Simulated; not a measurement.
Q: GaN (rock salt, Fm-3m) is relaxed with PBE (plane waves, PAW). What lattice parameters of the conventional cell result?

A: a = 4.268 Å.

Q: Is it a metal or does it have a gap at this level?

A: A gap of 0.41 eV, indirect.

This is a known high-pressure phase of the composition, computed here at zero pressure and temperature. The cell was relaxed with PBE under the symmetry of its start; its stability against distortions is not shown here. Spin–orbit coupling is left out wherever it is not named.

Potentials: the later of the program's two PAW sets.
